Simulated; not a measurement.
**Property card for ZnCu2GeS4**

ZnCu₂GeS₄:
```xyz
8
Lattice="-2.6778 2.6778 5.2796 2.6778 -2.6778 5.2796 2.6778 2.6778 -5.2796" Properties=species:S:1:pos:R:3 pbc="T T T"
Cu     0.0000     0.0000     0.0000
Cu     0.0000     2.6778     2.6398
Zn     2.6778     0.0000     2.6398
Ge     0.0000     0.0000     5.2796
S      1.2832     1.3091     3.9916
S      1.3946     1.3687    -1.2881
S      1.3091    -1.2832     6.5677
S      1.3687     3.9609     1.2881
```

Space group I-4 (No. 82); conventional cell a = b = 5.3556 Å, c = 10.5593 Å, α = β = γ = 90.00°.

Method: plane-wave PAW HSE06. Structure relaxed to zero pressure with the same functional. Other levels are named where they apply.

Cell and energy:

Volume per atom: 18.93 Å³
Density: 4.31 g/cm³

Electronic structure:

- Band gap = 2.00 eV (direct)
- Valence-band maximum = at Γ
- Conduction-band minimum = at Γ
- Gap with spin–orbit coupling = 2.00 eV (at the special points and the edges found without it)

Mechanics:

- Bulk modulus (Birch–Murnaghan fit) = 75.6 GPa
- Pressure derivative B′ = 4.9

Charges:

- Bader charges: Cu +0.50 to +0.51, Zn +0.97, Ge +1.45, S -0.86 e

The cell was relaxed with HSE06 under the symmetry of its start. The run is not spin-polarised. The hybrid was solved on a coarse mesh, the path and, where they were found, the r²SCAN edge points; its band edges are the extreme levels among these. Scalar-relativistic: spin–orbit coupling is off unless named, which matters more the heavier the elements.

Potentials: the later of the program's two PAW sets.
